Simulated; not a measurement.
Input:

Input:
```yaml
crystal:
  lattice:
    - [5.0376472133, 0.0, 0.0]
    - [-2.5188236066, 4.362730462, 0.0]
    - [0.0, 0.0, 3.1586390499]
  atoms:
    - { symbol: Zr, position: [0.0, 0.0, 0.0] }
    - { symbol: Zr, position: [0.6666666667, 0.3333333333, 0.5] }
    - { symbol: Zr, position: [0.3333333333, 0.6666666667, 0.5] }
kpoints:
  mp_grid: { grid: [10, 10, 13] }
  band_path:
    path:
      - [[0.0, 0.0, 0.0], [0.5, 0.0, 0.0], [0.3333333333, 0.3333333333, 0.0], [0.0, 0.0, 0.0], [0.0, 0.0, 0.5], [0.5, 0.0, 0.5], [0.3333333333, 0.3333333333, 0.5], [0.0, 0.0, 0.5]]  # Γ-M-K-Γ-A-L-H-A
      - [[0.5, 0.0, 0.5], [0.5, 0.0, 0.0]]  # L-M
      - [[0.3333333333, 0.3333333333, 0.5], [0.3333333333, 0.3333333333, 0.0]]  # H-K
    npoints: 12
hamiltonian:
  xc: r2scan
  pseudopotentials: { paw: { folder: ./paw }, kind: paw }
scf:
  n_extra_bands: 8
  convergence: { dr2_threshold: 0.0000000001 }
  occupations: { method: gaussian, width: 0.1 }
checkpoint: { write: metal.run }
output:
  forces: true
  stress: true
  eigenvalues: true
  cutoff_correction: 700 eV
  dos:
    e_range: [-15.0, 12.0]
    de: 0.05
    nscf_kmesh: { grid: [14, 14, 20] }
    projected: { site_lists: { cell: [Zr] } }
```

Output (shortened):

```
Pseudopotential: Zr, paw, valence charge 12
Functional definition: r2SCAN
Crystal: 3 atoms, lattice volume = 69.420 Å³
Basis set: ecut = 500 eV, 1757 PW (Γ), exchange–correlation on 160×160×96 points (64 copies of the dense FFT grid, shifted against one another)
Bands: 26, of which v1, the nominal top of the filled ones, is band 18 counted from 1 (17 counted from 0)
Symmetry: 24 space group operations
Space group: P6/mmm (ITA 191), of the structure as read, at distance tolerance 4.1e-5 Å
k-points: 98 of 1300
iter 1 solved again at ethr=3.09e-3 eV; its pass at ethr=3.10e-3 eV (dr2=1.11e0 eV) is discarded
SCF iter   1: F=—  HF=-12585.321280 eV  |F-HF|=—  |Δ(HF+E_count)|=         —  Δρ=3.37e-2  dr2=1.11e0  dr2_τ=2.99e-2  ethr=3.09e-3  ⟨swp⟩=1.0  Hψ=12638  notcnv=0
preconditioner: auto → none
SCF iter   2: F=—  HF=-12585.260610 eV  |F-HF|=—  |Δ(HF+E_count)|=   6.07e-2  Δρ=2.04e-2  dr2=3.66e-1  dr2_τ=1.48e-2  ethr=3.09e-3  ⟨swp⟩=3.0  Hψ=4709  notcnv=0
SCF iter   3: F=—  HF=-12585.458414 eV  |F-HF|=—  |Δ(HF+E_count)|=   1.98e-1  Δρ=2.64e-2  dr2=1.83e0  dr2_τ=6.68e-2  ethr=1.02e-3  ⟨swp⟩=3.1  Hψ=5524  notcnv=0  defer=31  recentre
SCF iter   4: F=—  HF=-12585.198216 eV  |F-HF|=—  |Δ(HF+E_count)|=   2.60e-1  Δρ=3.43e-3  dr2=1.24e-2  dr2_τ=1.70e-3  ethr=1.02e-3  ⟨swp⟩=2.2  Hψ=4130  notcnv=0  defer=241
SCF iter   5: F=—  HF=-12585.198790 eV  |F-HF|=—  |Δ(HF+E_count)|=   5.74e-4  Δρ=7.58e-4  dr2=3.46e-4  dr2_τ=1.01e-4  ethr=3.44e-5  ⟨swp⟩=2.0  Hψ=4026  notcnv=0  defer=240
SCF iter   6: F=—  HF=-12585.198970 eV  |F-HF|=—  |Δ(HF+E_count)|=   1.80e-4  Δρ=1.72e-4  dr2=1.24e-5  dr2_τ=1.73e-6  ethr=9.60e-7  ⟨swp⟩=2.0  Hψ=4043  notcnv=0  defer=240
SCF iter   7: F=—  HF=-12585.198978 eV  |F-HF|=—  |Δ(HF+E_count)|=   8.58e-6  Δρ=3.33e-5  dr2=6.36e-7  dr2_τ=9.64e-8  ethr=3.46e-8  ⟨swp⟩=2.0  Hψ=4077  notcnv=0  defer=240
SCF iter   8: F=—  HF=-12585.198978 eV  |F-HF|=—  |Δ(HF+E_count)|=   8.02e-9  Δρ=4.01e-6  dr2=5.41e-9  dr2_τ=1.41e-9  ethr=1.77e-9  ⟨swp⟩=2.0  Hψ=4181  notcnv=0  defer=240
SCF iter  10: F=-12585.198978 eV  HF=-12585.198978 eV  |F-HF|=3.46e-11  |Δ(HF+E_count)|=  1.44e-10  Δρ=1.90e-7  dr2=5.08e-11  dr2_τ=3.58e-12  ethr=1.00e-12  ⟨swp⟩=9.2  Hψ=10817  notcnv=0
SCF 1 converged in 10 iterations: F = -12585.198978 eV  dr2 = 5.08e-11
NSCF: frozen V_eff on 111 k-points
NSCF: frozen V_eff on 264 k-points
SCF converged after 10 iterations
Free energy (F): -12585.198978 eV
Harris-Foulkes:  -12585.198978 eV  (|F-HF|=3.46e-11)
Internal energy: -12585.185795 eV  (E = F + TS)
E sigma→0 (E₀):  -12585.192386 eV
Entropy (-TS):   -0.013184 eV (-4.395 meV/atom)
Estimated correction to a cutoff of 700 eV: -0.009036 eV
Fermi energy:    14.005288 eV
--- Per-component energies (eV) ---
  E_band       = -318.816477
  E_kinetic    = 945.419406
  E_local      = -1807.701553  (includes V_loc(G=0)·N_el)
  E_nonlocal   = 225.551416
  E_hartree    = 587.103788
  E_xc         = -444.525911
  E_vxc        = -603.685891  (∫ρ·V_xc dr)
  E_paw        = -8944.377176  (= ΣΔE_a)
  E_vpaw       = -288.429865  (= ΣTr[D̂ρ^β])
  E_aug_tail   = -0.000030  (compensation charges beyond the density's cutoff)
  E_vtau       = 35.822353  (kinetic-family band-sum trace: ∫τ·v_τ [+ j·A + Jᵃ·Aᵃ] dr)
  E_ewald      = -3146.161509
  E_core_change = -0.494225  (= ΣΔE_core)
  E_smearing   = -0.013184  (= −TS)
  E_closure    = 0.000000  (closes the sum)
  Σ components = -12585.198978   (vs F -12585.198978, Δ=0.00e0)
  [band-id]    e_kinetic+e_local+e_nonlocal+2·e_hartree+e_vxc+e_vpaw+e_augmentation_tail+e_vtau = -318.816588   (vs E_band -318.816477, Δ=-1.11e-4)
--- Forces (eV/Å), atoms counted from 1 ---
  atom   1  Zr     0.00000000     0.00000000     0.00000000
  atom   2  Zr     0.00000000     0.00000000     0.00000000
  atom   3  Zr     0.00000000     0.00000000     0.00000000
  max |Σ_I F_I| component: 1.85e-17 eV/Å
--- Stress (GPa, compression-positive) ---
        0.010242       0.000000       0.000000
        0.000000       0.010242       0.000000
        0.000000       0.000000      -0.035040
  P = ⅓ Tr σ = -0.0049 GPa (-0.049 kbar)
--- Band table (eV; the first three rows and the last of 98) ---
  k-point 0: bands = ["-36.6324", "-36.3617", "-36.1606", "-14.0696", "-14.0696", "-14.0469", "-14.0469", "-13.6068", "-13.3182", "-13.2004", "-13.1738", "-13.1738", "8.1245", "11.5353", "13.3718", "13.3718", "13.4457", "13.4457", "13.9099", "15.0193", …
  k-point 1: bands = ["-36.6280", "-36.3593", "-36.1574", "-14.0647", "-14.0647", "-14.0381", "-14.0381", "-13.6395", "-13.3594", "-13.2339", "-13.1758", "-13.1758", "8.2609", "11.6763", "13.2796", "13.2796", "13.2897", "13.2897", "14.1272", "15.1662", …
  k-point 2: bands = ["-36.6157", "-36.3528", "-36.1484", "-14.0510", "-14.0510", "-14.0131", "-14.0131", "-13.7288", "-13.4727", "-13.3256", "-13.1815", "-13.1815", "8.6528", "12.0555", "12.8923", "12.8923", "13.0327", "13.0327", "14.7653", "15.6071", …
  k-point 97: bands = ["-36.5542", "-36.2286", "-36.2009", "-14.3706", "-14.1047", "-14.0465", "-13.8417", "-13.7149", "-13.6797", "-13.6570", "-13.5371", "-13.1023", "10.8992", "12.0443", "12.5243", "12.7184", "12.7988", "12.9621", "14.2502", "14.7434", …
```

Cost: roughly 120 core-seconds on shared cores.

This is a known high-pressure phase of the composition, computed here at zero pressure and temperature. The cell was relaxed with r²SCAN under the symmetry of its start; whether a distortion lowers the energy is not shown. The run is not spin-polarised. Scalar-relativistic: spin–orbit coupling is off unless named, which matters more the heavier the elements.

Potentials: the earlier of the program's two PAW sets. The files were generated under PBE; for other functionals the program regenerates the frozen cores, and for LDA and PBEsol the local potential too.

The program is a plane-wave DFT code.
